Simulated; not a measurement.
Input:

GaSe:
```yaml
crystal:
  lattice:
    - [3.77228, 0.00000, 0.00000]
    - [-1.88614, 3.26689, 0.00000]
    - [0.00000, 0.00000, 16.69332]
  atoms:
    - { symbol: Ga, position: [0.33333, 0.66667, 0.17694] }
    - { symbol: Ga, position: [0.66667, 0.33333, 0.82306] }
    - { symbol: Ga, position: [0.66667, 0.33333, 0.67694] }
    - { symbol: Ga, position: [0.33333, 0.66667, 0.32306] }
    - { symbol: Se, position: [0.33333, 0.66667, 0.60788] }
    - { symbol: Se, position: [0.66667, 0.33333, 0.39212] }
    - { symbol: Se, position: [0.66667, 0.33333, 0.10788] }
    - { symbol: Se, position: [0.33333, 0.66667, 0.89212] }
```

This is the r²SCAN-relaxed structure.

Question: All from DFT-r²SCAN with PAW potentials, unless another level is named. Give the formation energy from the elements (no fitted shifts).

Answer: -0.69 eV/atom.

Question: Next, the band gap?

Answer: 1.60 eV (direct).

Question: Predict the valence-band maximum.

Answer: at Γ.

Space group P6_3/mmc. Symmetry was held in the r²SCAN relaxation. A crystal of weakly bound layers computed without a dispersion correction: the cell and the soft elastic constants depend strongly on that. The references are the lowest solids computed at this level, not always the standard phases. Spin–orbit coupling is left out wherever it is not named.

Potentials: the later of the program's two PAW sets.
